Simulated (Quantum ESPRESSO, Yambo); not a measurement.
**GaAlN₂ at -2 % biaxial strain: DFT and GW levels**

GaAlN2 has the tetragonal space group P-4m2 (No. 115), Pearson symbol tP4. Cell: a = 3.080 Å, b = 3.080 Å, c = 4.518 Å, α = 90.00°, β = 90.00°, γ = 90.00°. N on 2g has 2 Al at 1.884 Å and 2 Ga at 1.937 Å (tetrahedral). Al on 1c is surrounded by 4 N at 1.884 Å (tetrahedral). Ga on 1a sees 4 N at 1.937 Å (tetrahedral). (Neighbours: up to the widest gap in distance over summed covalent radii, below 1.35, at either atom; cation-cation contacts left out.)

The PBEsol cell relaxed from Materials Project entry mp-1008556 was given a biaxial strain of -2 % along x and y, z relaxed, and the atoms were relaxed again.

Starting point: norm-conserving PBE (stringent potentials; Quantum ESPRESSO, 114 Ry, no spin-orbit coupling). G0W0 in Yambo: 4×4×4 Γ-centred k mesh, bands 5 to 197 and a 15 Ry block in the screening, 197 bands in G with the Bruneval-Gonze terminator, plasmon pole fitted at 27.2 eV.

```
Property                                          Value
----------------------------------------------  -------
PBE gap along the band path                     2.93 eV
PBE gap between the mesh's edge points (Γ → Γ)  2.93 eV
G0W0 gap between the same points                4.17 eV
```

```csv
k point,band,E PBE (eV),E QP (eV),shift (eV),Z
Γ,VB,0.00,-0.77,-0.77,0.79
Γ,CB,2.93,3.40,0.47,0.82
M,VB,-2.46,-3.58,-1.12,0.78
M,CB,3.22,3.50,0.27,0.84
A,VB,-3.32,-4.44,-1.12,0.79
A,CB,5.95,6.54,0.59,0.82
```

Energies count from the PBE valence-band maximum.

Convergence of the G0W0 settings was not tested.

Spin-orbit splittings are left out.

The structure is a Materials Project entry; no match was found in the copy of COD used, and its stability was not checked.
